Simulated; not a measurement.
Problem. Each is relaxed and computed with plane-wave PAW PBE. Which is the only metal?
(A) LaN, zinc blende
(B) BAs, P6_422 (B on 3c, As on 3d)
(C) La2O3, La2O3 or Ni2Al3 type
(D) LaAs12Ru4, Im-3 (La on 2a, As on 24g, Ru on 8c)

Solution. D, LaAs12Ru4, Im-3 (La on 2a, As on 24g, Ru on 8c). LaAs12Ru4: metal; LaN: gap 1.17 eV (indirect); La2O3: gap 3.83 eV (indirect); BAs: gap 0.48 eV (indirect). Typed or built starts, not in the databases checked: LaAs12Ru4, Im-3 (La on 2a, As on 24g, Ru on 8c); LaN, zinc blende; BAs, P6_422 (B on 3c, As on 3d). Not the usual ambient phase: LaN, zinc blende (the usual one is rock salt); BAs, P6_422 (B on 3c, As on 3d). All cells were relaxed under the symmetry of their starts (and spin orders); stability against distortions was not tested throughout. Rows with no word on spin ran without spin polarisation. Spin–orbit coupling is left out wherever it is not named.

Potentials: the later of the program's two PAW sets.
